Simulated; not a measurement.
**Which start gave this state of CmCl3?**

The cell (8 atoms) is CmCl3 as an experimental structure (space group P6_3/m). Source: COD entry 4031518, which need not be the ambient phase.

```
CELL_PARAMETERS angstrom
7.37430 0.00000 0.00000
-3.68715 6.38633 0.00000
0.00000 0.00000 4.18500
ATOMIC_POSITIONS crystal
Cm 0.33333 0.66667 0.25000
Cm 0.66667 0.33333 0.75000
Cl 0.38820 0.30180 0.25000
Cl 0.08640 0.38820 0.75000
Cl 0.69820 0.08640 0.25000
Cl 0.61180 0.69820 0.75000
Cl 0.91360 0.61180 0.25000
Cl 0.30180 0.91360 0.75000
```

Site labels below count the atoms in this order, from 1.

Computed with DFT, PBE+U, PAW, plane waves, scalar-relativistic.

| Item | Value |
| --- | --- |
| Hubbard term (Dudarev form) | U − J = 3.2 eV on Cm f, on Löwdin-orthonormalised all-electron atomic orbitals |
| Plane-wave cutoff | 420 eV |
| k-point mesh | 3×3×5 (Γ-centred) |
| Occupations | Fermi–Dirac smearing, 0.05 eV |
| Valence electrons | 78 |

Site moments are integrals over atomic spheres and don't add up to the total.

Spin–orbit coupling is left out, so orbital moments of the f shell are missing. A static U favours moments and orbital order; the result depends on U and need not be the measured state.

A plain SCF has the search for lower states switched off and ends at the first converged state.

One run gave this history:

```csv
iteration,Harris–Foulkes energy + 38930 (eV),largest residual (eV),M (μB),absolute moment (μB)
1,0.2675,9.70e+02,0.23,0.23
2,51.1043,1.04e+02,8.17,8.17
3,65.5995,2.12e+01,14.00,14.02
4,73.4926,2.35e+00,14.00,14.18
5,62.9555,8.69e-01,14.00,14.07
6,55.1749,3.49e-01,14.00,14.14
7,47.6338,1.35e-01,14.00,14.21
9,47.6232,1.94e-02,14.00,14.21
10,47.6214,3.58e-03,14.00,14.22
11,47.6200,2.00e-04,14.00,14.22
12,47.6197,3.98e-05,14.00,14.21
13,47.6199,1.70e-06,14.00,14.21
14,47.6199,1.72e-07,14.00,14.21
15,47.6199,9.69e-09,14.00,14.21
```

It ended ferromagnetic, site moments Cm1 6.78, Cm2 6.78 μB, total 14.00 μB per cell, a gap of 4.06 eV on the k-mesh.

Q: These set-ups ended in different states. Which one gave the run above?
A. parallel moments scaled by 0.1, plain SCF [Cm1 0.70, Cm2 0.70 μB]
B. a moment on one site alone, plain SCF [Cm2 7.00 μB]
C. opposed moments +-, plain SCF [Cm1 7.00, Cm2 -7.00 μB]

A: A. The others ended as follows, with energies against this run: “opposed moments +-, plain SCF” antiferromagnetic, +0.6 meV/atom; “a moment on one site alone, plain SCF” magnetic with very unequal moments on like atoms, +854 meV/atom.

Cost: 3 timed runs behind this (inputs of 8 atoms) took 19 to 42 s of wall time each, on 2 threads of Arm Neoverse V1. Launch command: `dft run input.yaml --threads 2 --pin off --max-ram 5120MiB --backend cpu --events-out ev --progress --plain --runs-dir out`. The hosts were shared, and the program was a development build.
